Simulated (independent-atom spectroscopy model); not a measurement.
# Ti₂SiNi₃: calculated X-ray and electron spectroscopy data

Density 6.659 g/cm³ (from a DFT-relaxed cell); formula mass 300 g/mol; mass fractions Ti 31.9 %, Si 9.4 %, Ni 58.7 %.

**Core-loss edges.** Calculated core-loss signals from Born partial cross sections, each subshell integrated from its own tabulated edge; fine structure, white lines and giant resonances are missing. Listed are K, p, d and f edges from 35 to 3200 eV; where a pair is split by more than 0.35 of the window only the lower edge is given, and overlap of windows is ignored.

Conditions: 300 keV beam, collection semi-angle 10 mrad, window 50 eV.

```tsv
edge (eV)	assignment	relative intensity	cross section (b)
66	Ni M2,3	80.7	13100
99	Si L2,3	100.0	48500
454	Ti L2,3	14.1	3430
853	Ni L2,3	4.7	764
1839	Si K	0.068	32.9
```

**Photoelectron survey.** Simulated without chemical shifts from Dirac-Slater cross sections, dipole angular factors and TPP-2M paths; analyser transmission is flat. The TPP-2M gap parameter is set to 0, which shortens the paths if the solid is an insulator. Listed are full shells bound by more than 14 eV, with kinetic energy above 150 eV and area above 1 % of the strongest (a doublet is listed only if both partners pass the cuts on binding and kinetic energy, and then whole if its stronger partner passes 1 %); Auger lines and the 2s levels of N, O and F are left out, and shallow levels are bands in real solids.

Conditions: photon energy 1486.7 eV, 54.7° between source and analyser.

```csv
binding energy (eV),assignment,relative intensity
32.6,Ti 3p,7.0
58.7,Ti 3s,4.1
66.2,Ni 3p3/2,18.6
68.0,Ni 3p1/2,9.7
99.2,Si 2p3/2,2.3
99.8,Si 2p1/2,1.2
110.8,Ni 3s,11.2
149.7,Si 2s,3.9
453.8,Ti 2p3/2,34.3
460.2,Ti 2p1/2,17.6
560.9,Ti 2s,20.3
852.7,Ni 2p3/2,100.0
870.0,Ni 2p1/2,50.7
1008.6,Ni 2s,30.4
```
